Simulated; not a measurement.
## Is this TmO stable against decomposition?

Computed with DFT PBE, scalar-relativistic, plane waves, PAW, and for the lanthanide a 4f-in-core norm-conserving potential. All cells share a 690 eV cutoff and Γ-centred k meshes spaced about 0.3 Å⁻¹ or finer (0.25 for metals, 2π included). No spin polarisation.

Formation energies are uncorrected and refer to the elements' standard structures at the same level (O₂ as a molecule).

These are static total energies at zero pressure.

The competitors are the elements and 1 reference phase of this chemical system (from databases or known types: Tm2O3), relaxed at the same level; other known phases may be missing.

The candidate was reached from: random cell.

Space group P4_2/mmc (No. 131). a = 3.488 Å, b = 3.488 Å, c = 5.610 Å, α = 90.00°, β = 90.00°, γ = 90.00°
| atom | site | symmetry | x | y | z |
| --- | --- | --- | --- | --- | --- |
| Tm | 2d | mmm. | 0.0000 | 0.5000 | 0.5000 |
| O | 2e | -4m2 | 0.0000 | 0.0000 | 0.2500 |

Problem. Is it stable, and against what?

Solution. Not stable. Its formation energy is -2.918 eV/atom. The lowest competing mixture at this composition is this:

| phase | space group | source | share of atoms | ΔE_f (eV/atom) |
| --- | --- | --- | --- | --- |
| Tm | - | element | 0.1667 | 0.000 |
| Tm2O3 | Ia-3 (No. 206) | Materials Project | 0.8333 | -3.656 |

The mixture lies at -3.047 eV/atom, and the candidate lies 129 meV/atom above it (128 meV/atom from unrounded values). The candidate matches no cell in the subsets of the Crystallography Open Database and the Materials Project at hand. It is metastable at best. Phonons aren't part of this comparison. It has the cooperite type.

The lanthanide is trivalent by construction, without f bands, f moments or other valences. The reference runs of the other elements, and any phases without the lanthanide, used 420 eV, which shifts energies against them by under 10 meV/atom. The lanthanide's reference is the lowest of its hcp, dhcp and fcc cells.
